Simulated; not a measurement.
**Alloying Sb with Nb**

Level of theory: DFT PBE+D3(BJ), scalar-relativistic, plane waves, PAW. Run with 420 eV cutoff, 6×6×6 k-mesh, Gaussian smearing of 0.10 eV, no spin polarisation.

The relaxed crystal:

```xyz
8
Lattice="4.3191 2.4936 -3.7114 0.0000 -4.9872 -3.7114 -4.3191 2.4936 -3.7114" Properties=species:S:1:pos:R:3 pbc="T T T"
Sb    2.1595    1.2468   -4.8015
Sb   -2.1595    1.2468   -4.8015
Sb    0.0000   -2.4936   -4.8015
Sb    0.0000    0.0000   -8.5129
Sb   -2.1595   -1.2468   -6.3326
Sb    2.1595   -1.2468   -6.3326
Sb    0.0000    2.4936   -6.3326
Sb    0.0000    0.0000   -2.6212
```

Nb takes some of the 8 Sb sites (atoms counted from 1 in the order above); cell and atoms are relaxed within the symmetry of each ordered start. The mixing energy is per mixed site over the two end members in this structure and cell, which needn't be the stable phases, so a gain doesn't show that the mixture is stable. These are small ordered cells, not random alloys.

Give the relaxed cell with Nb on sites 1 2 3 5 7 8.

```xyz
8
Lattice="1.6766 2.4265 -5.0911 -1.2631 -2.6653 -5.0911 -3.8791 2.2396 -7.0212" Properties=species:S:1:pos:R:3 pbc="T T T"
Nb   -0.0279    1.7137   -6.8464
Nb   -2.8058    1.6199   -7.8103
Nb   -1.4981   -0.8327   -6.8464
Sb   -2.5986    1.5003  -12.9022
Nb   -3.4373    0.2876  -10.3571
Sb   -0.6602    0.3812   -9.3924
Nb   -1.9678    2.8330  -10.3571
Nb   -0.8665    0.5003   -4.3021
```
Mixing energy -423.7 meV/site, space group Pm-3m (221).

Cost: 6 runs of about 30 core-minutes in all, on Intel Xeon 6975P-C (Granite Rapids) (shared hosts).